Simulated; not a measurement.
Values for one crystal, relaxed and computed with an electronic-structure code at the PBEsol level (PAW); other levels are named.

| Item | Value |
|---|---|
| Volume per atom | 13.30 Å³ |
| Band gap | 6.80 eV (indirect) |
| Poisson's ratio | 0.30 |
| Zone-centre stability | no imaginary mode at Γ |
| Mechanical stability | stable (all eigenvalues of C positive) |
| Debye temperature from the elastic constants | 403 K |
| Gap with spin–orbit coupling | 6.79 eV |

Q: Pick the material that matches.
A) BeF2, P3_121 (Be on 3a, F on 6c)
B) SrMgF4, Cmc2_1 (Pearson symbol oS24)
C) MgS, rock salt
D) MgInGaO4, R3m (Pearson symbol hR7)

A: B, SrMgF4, Cmc2_1 (Pearson symbol oS24)

The workflow started from a Materials Project entry (that database holds measured and hypothetical structures alike); the Crystallography Open Database files this formula in space group No. 36, but the cells were not matched. Its standing as an ambient phase is unchecked. The PBEsol relaxation kept the symmetry of its start. Spin–orbit coupling is left out wherever it is not named.

Potentials: the earlier of the program's two PAW sets. The files were generated under PBE; for other functionals the program regenerates the frozen cores, and for LDA and PBEsol the local potential too.
